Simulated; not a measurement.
A decomposition energy, worked out: ZrMo2C2

Theory: DFT PBE, scalar-relativistic, plane waves, PAW. Settings: cutoff 420 eV, Γ-centred meshes spaced at most about 0.3 Å⁻¹, and about 0.25 Å⁻¹ or finer for metals (2π included), Gaussian smearing. No spin polarisation.

Formation energies are uncorrected and refer to the elements' standard structures at the same level.

These are static total energies at zero pressure. The reference form of C is held partly by dispersion forces, which this level lacks.

A trial structure of ZrMo2C2 (reached from: random cell; relaxed: space group P4/mmm (No. 123), a = 3.629 Å, c = 4.614 Å) has a formation energy of 0.162 eV/atom. It holds C–C pairs (shortest 1.51 Å). At its composition the lowest mixture among the elements and 10 reference phases computed alike (others may be missing) consists of these:

| phase | source | ΔE_f (eV/atom) |
| --- | --- | --- |
| Mo2C (Pbcn) | Materials Project | -0.140 |
| ZrC (Fm-3m) | textbook type | -0.858 |

Task: Write the balanced decomposition and find its energy per atom, per formula unit and per mole of formula units.

Result: Balancing Zr, Mo and C gives ZrMo2C2 → Mo2C + ZrC. The left side holds 5 atoms, and the products take 3/5 (Mo2C) and 2/5 (ZrC) of them. The mixture therefore lies at 3/5 × (-0.140) + 2/5 × (-0.858) = -0.427 eV/atom. The reaction energy is -0.427 − (0.162) = -0.589 eV/atom. Times 5 atoms that is -2.945 eV per ZrMo2C2, and times 96.485 it is -284 kJ per mole of ZrMo2C2. Decomposition is downhill, so the trial structure is unstable against this mixture.
